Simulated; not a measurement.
**Molecular dynamics of LaOsSi₃**

Method: PBE, scalar-relativistic; no spin polarisation; PAW, 420 eV, Γ-centred 4×4×4 mesh, 0.05 eV Gaussian smearing; PAW files: the program's generated set soft_2.

The chain of runs began from a structure of the Materials Project database, expanded in volume; all values here are this work's own. Such entries can be computed or ordered models and not known phases.

A 2×1×2 supercell of the relaxed crystal (20 atoms) starts from its ideal positions with Maxwell–Boltzmann velocities for 300 K; NVT with a Langevin thermostat, time step 2.0 fs.

```yaml
crystal:
  lattice:
    - [-4.2918619062, 4.2918619062, 10.0180749789]
    - [2.1459309531, -2.1459309531, 5.0090374894]
    - [4.2918619062, 4.2918619062, -10.0180749789]
  atoms:
    - { symbol: La, position: [0.4992097017, 0.9984194034, 0.5] }
    - { symbol: Os, position: [0.3274776712, 0.6549553424, 0.5] }
    - { symbol: Si, position: [0.2092027978, 0.4184055956, 0.5] }
    - { symbol: Si, position: [0.1305546647, 0.7611093293, 0.25] }
    - { symbol: Si, position: [0.3805546647, 0.2611093293, 0.25] }
    - { symbol: La, position: [0.4992097017, 0.9984194034, 1.0] }
    - { symbol: Os, position: [0.3274776712, 0.6549553424, 1.0] }
    - { symbol: Si, position: [0.2092027978, 0.4184055956, 1.0] }
    - { symbol: Si, position: [0.1305546647, 0.7611093293, 0.75] }
    - { symbol: Si, position: [0.3805546647, 0.2611093293, 0.75] }
    - { symbol: La, position: [0.9992097017, 0.9984194034, 0.5] }
    - { symbol: Os, position: [0.8274776712, 0.6549553424, 0.5] }
    - { symbol: Si, position: [0.7092027978, 0.4184055956, 0.5] }
    - { symbol: Si, position: [0.6305546647, 0.7611093293, 0.25] }
    - { symbol: Si, position: [0.8805546647, 0.2611093293, 0.25] }
    - { symbol: La, position: [0.9992097017, 0.9984194034, 1.0] }
    - { symbol: Os, position: [0.8274776712, 0.6549553424, 1.0] }
    - { symbol: Si, position: [0.7092027978, 0.4184055956, 1.0] }
    - { symbol: Si, position: [0.6305546647, 0.7611093293, 0.75] }
    - { symbol: Si, position: [0.8805546647, 0.2611093293, 0.75] }
basis:
  ecutwfc: 420
  ecutrho_ratio: 4
kpoints:
  mp_grid: { grid: [4, 4, 4] }
hamiltonian:
  xc: pbe
scf:
  occupations: { method: gaussian, width: 0.05 }
output:
  forces: true
  stress: true
  eigenvalues: true
md:
  timestep: 2.0
  n_steps: 30
  ensemble: nvt_langevin
  temperature: 300
  initial_velocities: maxwell_boltzmann
  seed: 680876
```

Launched as:
```sh
dft run input.yaml --threads 8 --pin off --max-ram 12288MiB --backend cpu --events-out ev --progress --plain --runs-dir out
```

Q: How do temperature, potential energy and pressure develop over the first steps?

A: Kinetic energy flows into the lattice: the temperature goes from 285 K to a minimum of 126 K at 22 fs and stands at 211 K after 60 fs, with the potential energy 24 meV/atom over the start. Starting from the bottom of their wells, the modes swing together and trade kinetic for potential energy, and the thermostat adds or takes energy besides: kinetic plus potential energy has changed by 14 meV/atom at the last step. On so few atoms its random kicks make the temperature jump from step to step. The run is far too short for thermal averages. The temperature counts 3N degrees of freedom, and the pressure holds the kinetic part.

```
t (fs)  T (K)  E_pot − E_pot(0) (meV/atom)  P (GPa)  rms shift (Å)
   0.0    285                          0.0     0.29          0.000
   2.0    261                          0.3     0.28          0.008
   4.0    247                          1.1     0.30          0.015
   6.0    233                          2.5     0.33          0.022
   8.0    206                          4.1     0.36          0.029
  10.0    181                          5.9     0.39          0.035
  12.0    168                          7.9     0.42          0.041
  14.0    177                          9.9     0.47          0.047
  16.0    170                         11.8     0.48          0.052
  18.0    160                         13.3     0.48          0.057
  20.0    150                         14.5     0.47          0.061
  22.0    126                         15.4     0.45          0.064
  24.0    146                         16.2     0.47          0.067
  26.0    143                         16.8     0.48          0.070
  28.0    138                         17.3     0.49          0.073
  30.0    146                         17.8     0.50          0.075
  32.0    142                         18.2     0.52          0.077
  34.0    143                         18.6     0.55          0.079
  36.0    172                         18.8     0.60          0.081
  38.0    166                         19.0     0.62          0.082
  40.0    154                         19.1     0.63          0.083
  42.0    144                         19.2     0.66          0.084
  44.0    158                         19.3     0.71          0.085
  46.0    181                         19.5     0.76          0.085
  48.0    169                         19.8     0.79          0.086
  50.0    174                         20.1     0.82          0.087
  52.0    182                         20.6     0.87          0.087
  54.0    190                         21.3     0.92          0.088
  56.0    198                         22.1     0.99          0.088
  58.0    218                         22.9     1.07          0.089
  60.0    211                         23.9     1.13          0.090
```

Positions (Å) and forces (eV/Å) at t = 48.0 fs:

```xyz
20
Lattice="-4.292 4.292 10.018 2.146 -2.146 5.009 4.292 4.292 -10.018" Properties=species:S:1:pos:R:3:forces:R:3 pbc="T T T"
La    2.099    2.131    4.978    0.228    0.326   -0.289
Os    2.111    2.191    1.535    0.482   -0.512    0.048
Si    2.105    2.166   -0.813    0.250   -0.003   -0.236
Si    2.188    0.015    2.598   -0.229    0.095    0.130
Si   -0.035    2.298    2.500    0.029   -0.327    0.696
La    4.339    4.356   -0.058   -0.415   -0.591    0.225
Os    4.254    4.262   -3.494    0.376    0.076    0.206
Si    4.259    4.267   -5.853    0.054    0.134   -0.078
Si    4.252    2.065   -2.398    0.128    0.779    0.132
Si    2.154    4.255   -2.485   -0.581    0.144    0.629
La   -0.016    4.281   10.051   -0.020    0.036   -0.176
Os    0.093    4.248    6.580   -1.106   -0.072    0.139
Si   -0.042    4.305    4.219    0.438   -0.121   -0.011
Si    0.042    2.119    7.667   -0.173   -0.011   -0.353
Si   -2.079    4.317    7.703   -0.337   -0.212   -0.458
La    2.100    6.450    5.079    0.291   -0.196   -0.275
Os    2.139    6.412    1.620    0.549    0.537   -0.452
Si    2.159    6.455   -0.765   -0.210   -0.077    0.042
Si    2.174    4.294    2.596    0.035   -0.063    0.449
Si    0.015    6.384    2.731    0.210    0.057   -0.368
```

Cost: 22 min on 8 threads of Arm Neoverse N1, on a shared host, peak memory 3.4 GiB.

No spin–orbit coupling, a notable omission for heavy elements. The k-mesh is coarse, so small energy differences aren't converged.
